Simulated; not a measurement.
**Property card for CoB₂W₂**

CoB₂W₂:
```yaml
crystal:
  lattice:
    - [-1.58344, 2.26998, 3.53287]
    - [1.58344, -2.26998, 3.53287]
    - [1.58344, 2.26998, -3.53287]
  atoms:
    - { symbol: Co, position: [0.00000, 0.00000, 0.00000] }
    - { symbol: W, position: [0.29882, 0.79882, 0.50000] }
    - { symbol: W, position: [0.70118, 0.20118, 0.50000] }
    - { symbol: B, position: [0.29309, 0.50000, 0.79309] }
    - { symbol: B, position: [0.70691, 0.50000, 0.20691] }
```

Space group Immm (No. 71); conventional cell a = 3.1669 Å, b = 4.5400 Å, c = 7.0657 Å, α = β = γ = 90.00°.

Method: DFT-r²SCAN with PAW potentials. Geometry: relaxed at this level of theory. Other levels are named where they apply.

Cell and energy:

```yaml
volume_per_atom: 10.16 Å³
density: 14.65 g/cm³
Formation energy from the elements (no fitted shifts): -0.43 eV/atom
```

Electronic structure:

```yaml
electronic_character: metallic (no gap)
Density of states at the Fermi level: 0.48 states/eV per atom (mean over ±0.08 eV)
```

Magnetism:

```yaml
magnetic_order: non-magnetic (starting moments vanished)
```

The workflow started from an entry of the Crystallography Open Database (COD). Its standing as an ambient phase is unchecked. Symmetry was held in the r²SCAN relaxation; its stability against distortions is not shown here. The workflow began spin-polarised and lost its moments. The references are the lowest solids computed at this level, not always the standard phases. Spin–orbit coupling is left out wherever it is not named.

Potentials: the later of the program's two PAW sets.
